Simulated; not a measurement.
Input and command of a calculation (plane waves; scalar-relativistic PAW potentials unless the input names others):

```yaml
crystal:
  lattice:
    - [4.9238500241, 0.0, 0.0]
    - [0.0, 4.9238500241, 0.0]
    - [0.0, 0.0, 4.9238500241]
  atoms:
    - { symbol: Be, position: [0.0, 0.0, 0.0] }
    - { symbol: Be, position: [0.5, 0.5, 0.5] }
    - { symbol: Al, position: [0.0, 0.5, 0.25] }
    - { symbol: Al, position: [0.0, 0.5, 0.75] }
    - { symbol: Al, position: [0.25, 0.0, 0.5] }
    - { symbol: Al, position: [0.75, 0.0, 0.5] }
    - { symbol: Al, position: [0.5, 0.75, 0.0] }
    - { symbol: Al, position: [0.5, 0.25, 0.0] }
basis:
  ecutwfc: 420
kpoints:
  mp_grid: { grid: [8, 8, 8] }
hamiltonian:
  xc: pbe
scf:
  occupations: { method: gaussian, width: 0.1 }
  mixing: { algorithm: anderson, beta: 1.5, ndim: 1, preconditioner: none }
  max_iter: 60
output:
  forces: true
  eigenvalues: true
  stress: true
```

```bash
dft run input.yaml --threads 1 --pin off --max-ram 2560MiB --backend cpu --events-out ev --progress --plain --runs-dir out
```

Will this input run?

The program refuses it, because of mixing far too strong (scf.mixing: not typed → {"algorithm": "anderson", "beta": 1.5, "ndim": 1, "preconditioner": "none"}). Without that key it is accepted.

Abridged log:
```
Error: invalid value for `scf.mixing.beta`: must be finite and in (0, 1]; got 1.5
```